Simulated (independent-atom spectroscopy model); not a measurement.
Model calculation of the refractive index n = 1 − δ + i β from Henke atomic scattering factors, independent atoms; the tables cover 30 eV to 30 keV.

The intended calculation: ThB₂Ir₃, density 16.599 g/cm³, photon energy 9251.7 eV.

Problem. The run returned δ = 3.019e-06 and β = 2.617e-07. What was wrong with the input?

Solution. The density was typed ten times too small, and δ and β scale with it. The sound input gives δ = 3.019e-05 and β = 2.617e-06. The typed input was:

```yaml
formula: ThB2Ir3
density: 1.6599   # g/cm3
photon_energy: 9251.7   # eV
```
